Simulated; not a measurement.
InN (rock salt) was relaxed and computed twice (plane waves, PAW), once with HSE06 and once with PBE.

```tsv
	run 1	run 2
cell	a = 4.638 Å, b = 4.638 Å, c = 4.638 Å, α = 90.00°, β = 90.00°, γ = 90.00°	a = 4.7066 Å, b = 4.7066 Å, c = 4.7066 Å, α = 90.00°, β = 90.00°, γ = 90.00°
gap (eV)	1.05	none
B₀ by P(V) fit (GPa)	192	158
```

Q: Which run used which functional?

A: Run 1 is HSE06, run 2 is PBE.

Not the usual ambient phase: InN, rock salt. All cells were relaxed under the symmetry of their starts (and spin orders); stability against distortions was not tested throughout. Scalar-relativistic: spin–orbit coupling is off unless named, which matters more the heavier the elements.

Potentials: the later of the program's two PAW sets.

The program is a plane-wave DFT code.
